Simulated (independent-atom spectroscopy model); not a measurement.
**Ion backscattering of Ir₃Se₈**

Material: Ir₃Se₈, density 9.182 g/cm³ (from a DFT-relaxed cell). Calculated for a thin film: kinematic factor at the mean atomic weight, Rutherford cross section in the laboratory frame with L'Ecuyer screening, area = atoms × cross section. Energy loss, isotope splitting and nuclear resonances are left out, resolution is ideal, and atoms about as light as the ion give no peak.

Conditions: 2 MeV ⁴He ions, scattering angle 165°.

```
energy (keV)  assignment  relative intensity  kinematic factor  cross section (b/sr)
        1638          Se                52.3            0.8192                  1.53
        1843          Ir               100.0            0.9214                  7.82
```

Q: How do the shares of the listed intensity compare with the atomic fractions?

A: Ir: 65.6 % of the intensity, 27.3 % of the atoms; Se: 34.4 % of the intensity, 72.7 % of the atoms. The Rutherford cross section grows roughly as Z².
